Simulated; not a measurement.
**RuSe$_{2}$: computed property card**

RuSe2:
```yaml
crystal:
  lattice:
    - [5.97084, 0.00000, 0.00000]
    - [0.00000, 5.97084, 0.00000]
    - [0.00000, 0.00000, 5.97084]
  atoms:
    - { symbol: Ru, position: [0.00000, 0.50000, 0.50000] }
    - { symbol: Ru, position: [0.50000, 0.50000, 0.00000] }
    - { symbol: Ru, position: [0.50000, 0.00000, 0.50000] }
    - { symbol: Ru, position: [0.00000, 0.00000, 0.00000] }
    - { symbol: Se, position: [0.38029, 0.11971, 0.88029] }
    - { symbol: Se, position: [0.61971, 0.88029, 0.11971] }
    - { symbol: Se, position: [0.11971, 0.88029, 0.38029] }
    - { symbol: Se, position: [0.88029, 0.11971, 0.61971] }
    - { symbol: Se, position: [0.88029, 0.38029, 0.11971] }
    - { symbol: Se, position: [0.11971, 0.61971, 0.88029] }
    - { symbol: Se, position: [0.61971, 0.61971, 0.61971] }
    - { symbol: Se, position: [0.38029, 0.38029, 0.38029] }
```

Space group Pa-3 (No. 205); conventional cell a = b = c = 5.971 Å, α = β = γ = 90.00°.

Method: plane-wave PAW r²SCAN. The cell and atoms are relaxed at this level. Other levels are named where they apply.

Cell and energy:

```
Item                                                           Value
-----------------------------------------------------  -------------
Volume per atom                                             17.74 Å³
Density                                                   8.08 g/cm³
Formation energy from the elements (no fitted shifts)  -0.53 eV/atom
```

Electronic structure:

```
Item                                                                        Value
----------------------------------------  ---------------------------------------
Band gap                                                       0.50 eV (indirect)
Valence-band maximum                      on the Γ–X line, 83 % of the way from Γ
Conduction-band minimum                                                      at Γ
Smallest direct gap on the standard path                                  0.81 eV
Electron effective mass                                       0.32 mₑ (isotropic)
Hole effective mass                         0.86, 0.95, 1.9 mₑ (principal values)
HSE06 gap on the r²SCAN cell                                              1.26 eV
```

Mechanics:

```
Property                             Result
----------------------------------  -------
Bulk modulus (Birch–Murnaghan fit)  149 GPa
Pressure derivative B′                  5.0
```

Charges:

```
Quantity                      Value
-------------  --------------------
Bader charges  Ru +0.41, Se -0.20 e
```

The first step of the workflow began from a Materials Project structure, measured or hypothetical; the Crystallography Open Database files this formula in space group No. 205, but the cells were not matched. Its standing as an ambient phase is unchecked. The r²SCAN relaxation kept the symmetry of its start; whether a distortion lowers the energy is not shown. The run is not spin-polarised. The references are the lowest solids computed at this level, not always the standard phases. Spin–orbit coupling is left out wherever it is not named.

Potentials: the later of the program's two PAW sets.
